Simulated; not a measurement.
ZnCdS2:
```
CELL_PARAMETERS angstrom
      3.88306     0.00000     0.00000
      0.00000     3.88306     0.00000
      0.00000     0.00000     5.58922
ATOMIC_POSITIONS crystal
  Zn 0.00000 0.00000 0.50000
  Cd 0.50000 0.50000 0.00000
  S  0.50000 0.00000 0.27556
  S  0.00000 0.50000 0.72444
```

Tensor components refer to the Cartesian frame of this cell.

**Question.** Give the high-frequency dielectric tensor and the Born effective charge tensors of the independent atoms from DFPT, LDA in a plane-wave PAW code.

**Answer.** 
ε∞:
```
6.39  0.00  0.00
0.00  6.39  0.00
0.00  0.00  6.47
```
Z* of atom 1 (Zn), rows: field, columns: displacement, in e:
```
2.06  0.00  0.00
0.00  2.06  0.00
0.00  0.00  1.81
```
Z* of atom 2 (Cd), rows: field, columns: displacement, in e:
```
2.00  0.00  0.00
0.00  2.00  0.00
0.00  0.00  2.23
```
Z* of atom 3 (S), rows: field, columns: displacement, in e:
```
-2.13   0.00   0.00
 0.00  -1.93   0.00
 0.00   0.00  -2.02
```

Space group P-4m2. The first step of the workflow began from a Materials Project structure, measured or hypothetical; the Crystallography Open Database copy checked does not list it. Whether it is the stable phase at ambient conditions was not checked. The cell was relaxed with LDA under the symmetry of its start; of distortions, only those at the zone centre were tested. Spin–orbit coupling is left out wherever it is not named.

Potentials: the later of the program's two PAW sets.
